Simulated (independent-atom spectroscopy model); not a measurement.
X-ray fluorescence of TaAg₇S₆

Material: TaAg₇S₆, density 6.124 g/cm³ (from a DFT-relaxed cell). Simulated primary fluorescence of a thick homogeneous sample (Sherman equation, xraylib cascade cross sections); no secondary enhancement or detector response. Only a fixed set of main lines is modelled (Kα, Kβ; from Sc Lℓ, Lη, Lα, Lβ1-4,6,15, Lγ1-3; from Gd Mα and Mβ, which are rough), and Siegbahn partners within 80 eV are merged at their weighted mean. Lines under 1 keV or 0.3 % are left out.

Input settings:

```yaml
task: "xrf"
elements: ["Ta", "Ag", "S"]
counts: [1, 7, 6]
density: 6.124   # g/cm^3
photon_energy: 40.0   # keV
incidence_angle: 60   # deg
take_off_angle: 40   # deg
```

Conditions: 40 keV photons, incidence 60°, take-off 40° from the surface.

```
energy (keV)  assignment  relative intensity  depth (μm)
       8.140    Ta Lα1,2                0.40         5.6
       9.343      Ta Lβ1                0.37         7.9
      21.990      Ag Kα2                52.2          37
      22.163      Ag Kα1               100.0          38
      24.932    Ag Kβ1,3                32.9          46
      25.456      Ag Kβ2                 5.8          47
```

The depth is the 1/e sampling depth of each line in this geometry.

No peak is listed for S: its lines are not excited, lie outside the range or fall under the cut.
